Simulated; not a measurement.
Eu:
```
Eu
1.0
   -2.13371     2.13371     2.13371
    2.13371    -2.13371     2.13371
    2.13371     2.13371    -2.13371
Eu
1
Direct
  0.00000   0.00000   0.00000
```
Starting moments (μB, in the order of the atoms Eu): 7.2.

Relaxed with PBE+D3(BJ).

Which orbitals make up the states near the Fermi level in plane-wave PAW PBE+D3(BJ)?

Within 0.5 eV of the Fermi level: Eu 4f 79 %, Eu 5d 19 %. Projections are on Löwdin-orthogonalised atomic valence shells; empty p or d shells of many metals are not among them.

Tabulate the density of states.

States/eV per cell of 1 atom, in 0.25 eV bins, energy from the Fermi level.

| E (eV) | total | Eu 4f | Eu 5d | Eu 6s |
|---|---|---|---|---|
| -4.55 | 0.00 | 0.00 | 0.00 | 0.00 |
| -4.30 | 0.02 | 0.00 | 0.00 | 0.02 |
| -4.05 | 0.05 | 0.00 | 0.00 | 0.04 |
| -3.80 | 0.06 | 0.00 | 0.00 | 0.06 |
| -3.55 | 0.10 | 0.00 | 0.01 | 0.09 |
| -3.30 | 0.14 | 0.00 | 0.01 | 0.12 |
| -3.05 | 0.17 | 0.00 | 0.02 | 0.14 |
| -2.80 | 0.21 | 0.00 | 0.03 | 0.16 |
| -2.55 | 0.25 | 0.00 | 0.06 | 0.18 |
| -2.30 | 0.31 | 0.00 | 0.09 | 0.20 |
| -2.05 | 0.39 | 0.00 | 0.15 | 0.22 |
| -1.80 | 0.58 | 0.01 | 0.31 | 0.24 |
| -1.55 | 0.68 | 0.02 | 0.40 | 0.24 |
| -1.30 | 0.78 | 0.04 | 0.49 | 0.22 |
| -1.05 | 1.33 | 0.14 | 0.94 | 0.22 |
| -0.80 | 1.48 | 0.48 | 0.81 | 0.16 |
| -0.55 | 17.11 | 16.03 | 0.88 | 0.14 |
| -0.30 | 11.43 | 10.47 | 0.81 | 0.12 |
| -0.05 | 1.21 | 0.22 | 0.89 | 0.07 |
| 0.20 | 1.66 | 0.18 | 1.39 | 0.03 |
| 0.45 | 1.83 | 0.14 | 1.57 | 0.04 |
| 0.70 | 1.75 | 0.11 | 1.43 | 0.10 |
| 0.95 | 2.26 | 0.09 | 1.88 | 0.11 |
| 1.20 | 2.15 | 0.07 | 1.90 | 0.07 |
| 1.45 | 2.06 | 0.08 | 1.71 | 0.13 |
| 1.70 | 1.51 | 0.07 | 1.25 | 0.07 |
| 1.95 | 0.83 | 0.05 | 0.74 | 0.02 |
| 2.20 | 0.72 | 0.05 | 0.63 | 0.02 |
| 2.45 | 0.82 | 0.06 | 0.72 | 0.03 |
| 2.70 | 0.85 | 0.07 | 0.73 | 0.03 |
| 2.95 | 1.12 | 0.16 | 0.89 | 0.03 |
| 3.20 | 1.40 | 0.27 | 1.05 | 0.03 |
| 3.45 | 1.81 | 0.50 | 1.22 | 0.03 |
| 3.70 | 2.66 | 1.28 | 1.26 | 0.04 |
| 3.95 | 6.30 | 4.90 | 1.17 | 0.10 |
| 4.20 | 9.63 | 7.99 | 1.36 | 0.17 |
| 4.45 | 12.24 | 9.72 | 2.14 | 0.25 |
| 4.70 | 2.42 | 1.22 | 0.97 | 0.11 |

Space group Im-3m (bcc (W type)). The cell was relaxed with PBE+D3(BJ) under the symmetry of its start. The final state is ferromagnetic, chosen from 3 collinear starts compared on coarse meshes (ties went to the first, and starts can fall back to one state), not a proven ground state. Textbook magnetic order: helical. The volume lies over 15 % below that of the usual cell of this phase: another minimum, or an error of the functional. The 4f shell is in the valence, and the state reached may lie above the lowest one. No Hubbard U is applied. The pairwise dispersion correction was not fitted to metals. Spin–orbit coupling is left out wherever it is not named.

Potentials: the later of the program's two PAW sets.
